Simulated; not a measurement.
LaGa2:
Space group P6/mmm (No. 191); a = b = 4.3323 Å, c = 4.4595 Å, α = β = 90.00°, γ = 120.00°

```csv
atom,site,symmetry,x,y,z
La,1a,6/mmm,0.0000,0.0000,0.0000
Ga,2d,-6m2,0.3333,0.6667,0.5000
```

Relaxed with PBE.

### Question
Which orbitals make up the states near the Fermi level in plane-wave PAW PBE?

### Answer
Within 0.5 eV of the Fermi level: La 5d 53 %, Ga 4p 38 %. Projections are on Löwdin-orthogonalised atomic valence shells; empty p or d shells of many metals are not among them.

### Question
Tabulate the density of states.

### Answer
States/eV per cell of 3 atoms, in 0.25 eV bins, energy from the Fermi level.

| E (eV) | total | La 4f | Ga 4p | La 5d |
|---|---|---|---|---|
| -7.85 | 0.85 | 0.00 | 0.11 | 0.04 |
| -7.60 | 1.01 | 0.00 | 0.17 | 0.08 |
| -7.35 | 1.06 | 0.00 | 0.21 | 0.12 |
| -7.10 | 1.27 | 0.00 | 0.27 | 0.19 |
| -6.85 | 1.20 | 0.00 | 0.28 | 0.17 |
| -6.60 | 0.88 | 0.00 | 0.23 | 0.10 |
| -6.35 | 0.41 | 0.00 | 0.11 | 0.04 |
| -6.10 | 0.12 | 0.00 | 0.04 | 0.01 |
| -5.85 | 0.12 | 0.00 | 0.04 | 0.02 |
| -5.60 | 0.73 | 0.00 | 0.26 | 0.09 |
| -5.35 | 0.89 | 0.01 | 0.33 | 0.11 |
| -5.10 | 0.85 | 0.01 | 0.32 | 0.10 |
| -4.85 | 0.81 | 0.01 | 0.32 | 0.09 |
| -4.60 | 0.63 | 0.01 | 0.25 | 0.08 |
| -4.35 | 0.53 | 0.01 | 0.21 | 0.07 |
| -4.10 | 0.47 | 0.01 | 0.19 | 0.07 |
| -3.85 | 0.41 | 0.01 | 0.17 | 0.06 |
| -3.60 | 0.37 | 0.01 | 0.15 | 0.06 |
| -3.35 | 0.35 | 0.01 | 0.15 | 0.06 |
| -3.10 | 0.48 | 0.01 | 0.24 | 0.07 |
| -2.85 | 0.64 | 0.01 | 0.36 | 0.09 |
| -2.60 | 0.68 | 0.01 | 0.40 | 0.10 |
| -2.35 | 0.87 | 0.01 | 0.54 | 0.13 |
| -2.10 | 1.36 | 0.02 | 0.89 | 0.21 |
| -1.85 | 2.47 | 0.03 | 1.68 | 0.47 |
| -1.60 | 1.33 | 0.03 | 0.84 | 0.29 |
| -1.35 | 1.53 | 0.03 | 0.97 | 0.37 |
| -1.10 | 1.76 | 0.04 | 1.12 | 0.44 |
| -0.85 | 2.50 | 0.06 | 1.55 | 0.74 |
| -0.60 | 3.72 | 0.08 | 2.08 | 1.40 |
| -0.35 | 2.96 | 0.07 | 1.51 | 1.24 |
| -0.10 | 1.67 | 0.08 | 0.54 | 0.99 |
| 0.15 | 1.51 | 0.10 | 0.38 | 0.98 |
| 0.40 | 1.21 | 0.12 | 0.27 | 0.77 |
| 0.65 | 0.79 | 0.11 | 0.16 | 0.48 |
| 0.90 | 0.48 | 0.12 | 0.09 | 0.20 |
| 1.15 | 1.86 | 0.70 | 0.37 | 0.59 |
| 1.40 | 4.36 | 2.16 | 0.73 | 1.04 |
| 1.65 | 3.88 | 2.64 | 0.34 | 0.69 |
| 1.90 | 15.13 | 13.37 | 0.32 | 1.10 |

The first step of the workflow began from a Materials Project structure, measured or hypothetical; the Crystallography Open Database files this formula in space group No. 191, but the cells were not matched. Its standing as an ambient phase is unchecked. The PBE relaxation kept the symmetry of its start; its stability against distortions is not shown here. Axis ratios of metals converge slowly with the k-mesh, so a and c are less sure than the volume. Spin–orbit coupling is left out wherever it is not named.

Potentials: the later of the program's two PAW sets.
